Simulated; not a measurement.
SrPt₃P (space group P4/nmm)

```
CELL_PARAMETERS angstrom
      5.87880     0.00000     0.00000
      0.00000     5.87880     0.00000
      0.00000     0.00000     5.44575
ATOMIC_POSITIONS crystal
  Pt 0.00000 0.50000 0.13696
  Pt 0.50000 0.00000 0.86304
  Pt 0.25000 0.25000 0.50000
  Pt 0.25000 0.75000 0.50000
  Pt 0.75000 0.75000 0.50000
  Pt 0.75000 0.25000 0.50000
  Sr 0.00000 0.00000 0.00000
  Sr 0.50000 0.50000 0.00000
  P  0.00000 0.50000 0.72331
  P  0.50000 0.00000 0.27669
```

This relaxed cell (volume V₀) is scaled evenly in all directions, its shape held. The atoms relax within the cell's symmetry.

All values below come from PBE (plane waves to 420 eV, PAW, scalar-relativistic). k mesh 8×8×9 (Γ-centred), Fermi-Dirac smearing 0.05 eV. E stands for the smeared free energy. Compression counts positive. With the shape held, the modulus is that of even scaling; a crystal free to change shape is softer. Spin-orbit coupling is left out, though Pt is heavy. SrPt3P is run without spin polarisation. This is the antiperovskite structure of the known superconductor SrPt3P. SrPt3P was relaxed with its symmetry unable to fall. ΔE is measured from the relaxed starting cell. The last digit holds for this mesh only.

```csv
V (Å³/atom),ΔE (meV/atom)
15.809,withheld
16.311,183.9
16.813,110.5
17.315,58.5
17.817,24.5
18.319,5.8
18.821,0.0
19.323,5.1
19.824,19.4
20.326,41.2
20.828,69.3
21.330,102.5
21.832,139.5
```

Question: Fit a third-order Birch-Murnaghan form (E₀, V₀, B₀, B₀′ free) to the given rows and predict ΔE at V = 15.809.

Answer: Least squares on the 12 given rows: ΔE = E₀ + (9V₀B₀/16)·y²·[2 + (B₀′ − 4)y], y = (V₀/V)^(2/3) − 1, with V₀ = 18.820 Å³/atom, B₀ = 128.6 GPa (160.2 GPa = 1 eV/Å³; the term in eV is multiplied by 1000), B₀′ = 5.59, E₀ = 0.24 meV/atom; root-mean-square residual 0.21 meV/atom. At 15.809 the fit gives 283.7 meV/atom; the calculation gives 282.5 meV/atom, so the extrapolation is off by 1.2 (+0.4 %). For the pressure the fit gives 36.5 GPa against the computed 35.9 GPa.

(A scan under strain: stresses follow from slopes of the energy per volume, elastic moduli from its curvatures.)
